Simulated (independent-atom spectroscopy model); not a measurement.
## Microprobe k-ratios of Al₃Ni₂

Material: Al₃Ni₂, density 4.883 g/cm³ (from a DFT-relaxed cell). Simulated microprobe data: single-scattering Monte Carlo (8000 tracks, Dirac elastic cross sections, Joy-Luo stopping), k-ratios against notional pure-element standards, absorption on the way out, no fluorescence or Coster-Kronig feeding. H to Be give no line.

Beam 25 keV at normal incidence, take-off angle 40°.

```
 line  mass share (%)  k-ratio  k / mass fraction  escaping fraction  mean depth (nm)
Al Kα            40.8    0.149               0.37               0.26              890
Ni Kα            59.2    0.578               0.98               0.97              720
```

Run: 1.1 s of CPU time on 1 thread of Intel(R) Xeon(R) Processor @ 2.60GHz (shared host), peak memory 0.87 GiB. The time includes the standards where they had not yet been cached.
